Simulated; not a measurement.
**Step by step: ThAu₂, atom 2 slides by one cell vector c**

Theory: DFT, LDA, PAW with the program's default frozen-core files, scalar-relativistic.

Command: `dft run input.yaml --threads 4 --pin off --max-ram 6144MiB --backend cpu --events-out ev --progress --plain --runs-dir out` The run took 7.4 min on 4 threads of Arm Neoverse N1, with other jobs on the host, peak memory 1.3 GiB.

```yaml
crystal:
  lattice:
    - [4.747, 0.0, 0.0]
    - [-2.3735, 4.1110225918, 0.0]
    - [0.0, 0.0, 3.421]
  atoms:
    - { symbol: Th, position: [0.0, 0.0, 0.0] }
    - { symbol: Au, position: [0.3333333333, 0.6666666667, 0.5] }
    - { symbol: Au, position: [0.6666666667, 0.3333333333, 0.5] }
kpoints:
  mp_grid: { grid: [6, 6, 7] }
scf:
  occupations: { method: fermi_dirac, width: 0.05 }
hamiltonian:
  xc: lda
  pseudopotentials: { kind: paw }
output:
  forces: true
neb:
  images: 3
  f_tol: 0.05
  max_iterations: 40
  relax_end_points: true
  final_atoms:
    - { symbol: Th, position: [0.0, 0.0, 0.0] }
    - { symbol: Au, position: [0.3333333333, 0.6666666667, 1.5] }
    - { symbol: Au, position: [0.6666666667, 0.3333333333, 0.5] }
```

Spin–orbit coupling is left out, though it moves levels of the heavy atoms by tenths of an eV or more.

The geometry is COD entry 1510470, unchecked; take it as a test cell.

Energies of the images in meV per cell, from the first image of the last iteration (-38604.4907 eV):

```csv
iteration,image 0,image 1,image 2,image 3,image 4
0,0,731,1700,731,0
```

Give the energy profile of the last iteration and its highest point.

0, 694, 1700, 694, 0 meV; the highest image, number 2, lies 1700 meV over the first. All periodic images of the moving atoms move together, so this isn't the barrier of a lone defect. With so few images, further maxima between them can be missed.

What are the positions (Å) and forces (eV/Å) of that image?


```
Th    0.0000    0.0000    0.0000     0.000   0.000   0.000
Au    0.0000    2.7407    3.4210     0.000   0.000   0.000
Au    2.3735    1.3703    1.7105     0.000   0.000   0.000
```
